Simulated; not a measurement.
Data:

ScBRh3:
```cif
data_BRh3Sc
_chemical_formula_sum 'Sc1 Rh3 B1'
_space_group_name_H-M_alt 'P 1'
_space_group_IT_number 1
_cell_length_a 4.11745
_cell_length_b 4.11745
_cell_length_c 4.11745
_cell_angle_alpha 90.000
_cell_angle_beta 90.000
_cell_angle_gamma 90.000
loop_
_space_group_symop_operation_xyz
  'x, y, z'
loop_
_atom_site_label
_atom_site_type_symbol
_atom_site_fract_x
_atom_site_fract_y
_atom_site_fract_z
_atom_site_occupancy
Sc1 Sc 0.00000 0.00000 0.00000 1
Rh1 Rh 0.00000 0.50000 0.50000 1
Rh2 Rh 0.50000 0.00000 0.50000 1
Rh3 Rh 0.50000 0.50000 0.00000 1
B1 B 0.50000 0.50000 0.50000 1
```

This is the PBE-relaxed structure.

Problem. All from PBE in a plane-wave PAW code, unless another level is named. Estimate the electronic character.

Solution. metallic (no gap).

Problem. What about the formation energy from the elements (no fitted shifts)?

Solution. -0.76 eV/atom.

Space group Pm-3m (cubic perovskite). The workflow started from an entry of the Crystallography Open Database (COD). Its standing as an ambient phase is unchecked. Symmetry was held in the PBE relaxation; its stability against distortions is not shown here. The run is not spin-polarised. The references are the lowest solids computed at this level, not always the standard phases. Scalar-relativistic: spin–orbit coupling is off unless named, which matters more the heavier the elements.

Potentials: the later of the program's two PAW sets.
